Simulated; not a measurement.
The relaxed structure here is a generated cell of Rh: the first start was made by placing the elements on the sites of a structure type, and the end was not matched to a known phase here, so it may be hypothetical. Known forms of Rh include space group No. 225.

One stationary structure of Rh. Method: PBEsol (plane waves to 420 eV, PAW, scalar-relativistic).

```xyz
2
Lattice="0.0000 2.2564 4.7653 1.3229 0.0000 4.7653 1.3229 2.2564 0.0000" Properties=species:S:1:pos:R:3 pbc="T T T"
Rh     1.3229     2.2564     1.2222
Rh     1.3229     2.2564     8.3083
```

**Question.** Find the space group and the Wyckoff positions (tolerance 0.01 Å).

**Answer.** Space group Fmmm (No. 69); a = 2.646 Å, b = 4.513 Å, c = 9.531 Å, α = β = γ = 90.00°

| atom | site | symmetry | x | y | z |
|---|---|---|---|---|---|
| Rh | 8i | mm2 | 0.0000 | 0.0000 | 0.1282 |

**Question.** Give the shortest distances between elements (the closest pairs, up to four, under 3.6 Å).

**Answer.** Rh–Rh 2.44 Å.

The volume per atom is 14.22 Å³ and the band gap comes out as zero (metallic). The density of states at the Fermi level is about 1.5 states/eV/atom (0.05 eV Fermi–Dirac broadening, 21×21×21 k-mesh).

No spin polarisation in the result.

The run could not lower the symmetry of its start; a shaken copy of this end point relaxes with PBEsol to R-3m (No. 166), 0.14 eV/atom lower.
